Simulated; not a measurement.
A starting guess for SnSe:

```xyz
2
Lattice="0.0000 3.2133 3.2133 3.2133 0.0000 3.2133 3.2133 3.2133 0.0000" Properties=species:S:1:pos:R:3 pbc="T T T"
Se     4.8200     4.8200     4.8200
Sn     0.0000     0.0000     0.0000
```

Problem. What pressure does PBE (plane waves, PAW) find here?

Solution. 6.5 GPa.

Problem. Cell and atoms are relaxed under the start's symmetry. What changes?

Solution. The volume grows by 17.5 % and the energy changes by -104 meV/atom; space group F-43m. Structure at the end of this first relaxation, on a coarse k-mesh:
```xyz
2
Lattice="0.0000 3.3904 3.3904 3.3904 0.0000 3.3904 3.3904 3.3904 0.0000" Properties=species:S:1:pos:R:3 pbc="T T T"
Se     5.0856     5.0856     5.0856
Sn     0.0000     0.0000     0.0000
```

A made-up cell: these elements were put on the sites of a structure type; neither database checked (COD, Materials Project) lists it. It is not the phase usual at ambient conditions (space group No. 62). Symmetry was held in the PBE relaxation; its stability against distortions is not shown here. Scalar-relativistic: spin–orbit coupling is off unless named, which matters more the heavier the elements.

Potentials: the later of the program's two PAW sets.
